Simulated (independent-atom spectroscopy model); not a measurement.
**Data sheet for PrSiPd from an independent-atom model**

Density 7.228 g/cm³ (from a DFT-relaxed cell); formula mass 275 g/mol; mass fractions Pr 51.2 %, Si 10.2 %, Pd 38.6 %.

**Electron mean free paths.** Computed with TPP-2M (inelastic) and free-atom Dirac partial waves (elastic, transport); the effective attenuation length for overlayers is L = λ(1 − 0.738 ω) with albedo ω = λ/(λ + λ_tr). The TPP-2M gap parameter is set to 0, which shortens the paths if the solid is an insulator. Both formulas are extrapolated above 2 keV.

TPP-2M valence count per formula unit: 23; free-electron plasmon energy 22.4 eV.

| energy (eV) | inelastic λ (nm) | elastic (nm) | transport (nm) | albedo | attenuation length (nm) |
| --- | --- | --- | --- | --- | --- |
| 100 | 0.482 | 0.252 | 0.943 | 0.338 | 0.362 |
| 200 | 0.627 | 0.383 | 1.33 | 0.321 | 0.479 |
| 500 | 1.10 | 0.614 | 2.40 | 0.313 | 0.842 |
| 985 | 1.78 | 0.875 | 4.78 | 0.272 | 1.43 |
| 1000 | 1.80 | 0.882 | 4.86 | 0.271 | 1.44 |
| 1110 | 1.95 | 0.934 | 5.50 | 0.262 | 1.58 |
| 1400 | 2.33 | 1.06 | 7.25 | 0.243 | 1.91 |
| 5000 | 6.48 | 2.23 | 40.3 | 0.139 | 5.82 |

**Photoelectron survey.** Peak areas are calculated for a homogeneous solid (computed cross sections, dipole angular factors, TPP-2M paths, tabulated binding energies of the elements, no chemical shifts). The TPP-2M gap parameter is set to 0, which shortens the paths if the solid is an insulator. At this photon energy non-dipole terms are ignored and TPP-2M is extrapolated. Listed are full shells bound by more than 14 eV, with kinetic energy above 150 eV and area above 1 % of the strongest (a doublet is listed only if both partners pass the cuts on binding and kinetic energy, and then whole if its stronger partner passes 1 %); Auger lines and the 2s levels of N, O and F are left out, and shallow levels are bands in real solids.

Conditions: photon energy 5414.7 eV, 45° between source and analyser.

```
binding energy (eV)  assignment  relative intensity
               22.3       Pr 5p                 3.3
               37.4       Pr 5s                 1.4
               50.9    Pd 4p3/2                 4.5
               55.7    Pd 4p1/2                 2.5
               87.1       Pd 4s                 3.3
              115.1       Pr 4d                14.2
              149.7       Si 2s                 2.4
              217.6    Pr 4p3/2                14.5
              236.3    Pr 4p1/2                 8.2
              304.5       Pr 4s                 7.6
              335.2    Pd 3d5/2                 9.2
              340.5    Pd 3d3/2                 6.5
              532.3    Pd 3p3/2                26.4
              559.9    Pd 3p1/2                14.7
              671.6       Pd 3s                15.7
              928.8    Pr 3d5/2                40.5
              948.3    Pr 3d3/2                28.9
             1242.0    Pr 3p3/2                58.4
             1337.0    Pr 3p1/2                31.9
             1511.0       Pr 3s                25.4
             1839.0       Si 1s                28.2
             3173.0    Pd 2p3/2               100.0
             3330.0    Pd 2p1/2                52.9
             3604.0       Pd 2s                35.2
```

**Electron-excited X-ray lines.** Simulated for a thin foil from relativistic binary-encounter-Bethe cross sections with tabulated yields, Coster-Kronig feeding and branching; no absorption or detector response. Only a fixed set of main lines is modelled (Kα, Kβ; from Sc Lℓ, Lη, Lα, Lβ1-4,6,15, Lγ1-3; from Gd Mα and Mβ, which are rough), and Siegbahn partners within 80 eV are merged at their weighted mean. Lines under 0.5 % are left out.

Conditions: 100 keV beam, spectrum up to 20 keV.

```tsv
energy (keV)	assignment	relative intensity
1.740	Si Kα1,2	84.8
1.836	Si Kβ1,3	2.4
2.503	Pd Lℓ	3.7
2.660	Pd Lη	1.1
2.838	Pd Lα1,2	100.0
2.990	Pd Lβ1	37.1
3.062	Pd Lβ3,4	8.6
3.087	Pd Lβ6	0.69
3.172	Pd Lβ2,15	8.1
3.329	Pd Lγ1	3.1
3.553	Pd Lγ2,3	1.5
4.453	Pr Lℓ	3.4
4.929	Pr Lη	1.0
5.031	Pr Lα1,2	86.3
5.489	Pr Lβ1	37.8
5.497	Pr Lβ4	5.7
5.593	Pr Lβ3	8.6
5.660	Pr Lβ6	0.78
5.851	Pr Lβ2,15	14.1
6.327	Pr Lγ1	6.3
6.610	Pr Lγ2,3	3.4
```
